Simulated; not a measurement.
### Question
MgGa2O4 (spinel, Fd-3m) is relaxed with the unnamed program at the PBEsol level (PAW). What lattice parameters of the conventional cell result?

### Answer
a = 8.360 Å.

### Question
Give the free coordinates with the occupied sites.

### Answer
In one choice of origin and axes:

```
atom  site  symmetry       x       y       z
----  ----  --------  ------  ------  ------
Ga     16c      .-3m  0.1250  0.1250  0.1250
Mg      8b      -43m  0.5000  0.5000  0.5000
O      32e       .3m  0.3638  0.3638  0.3638
```

### Question
Is it a metal or does it have a gap at this level?

### Answer
A gap of 3.28 eV.

The PBEsol relaxation kept the symmetry of its start; of distortions, only those at the zone centre were tested. Scalar-relativistic: spin–orbit coupling is off unless named, which matters more the heavier the elements.

Potentials: the later of the program's two PAW sets.
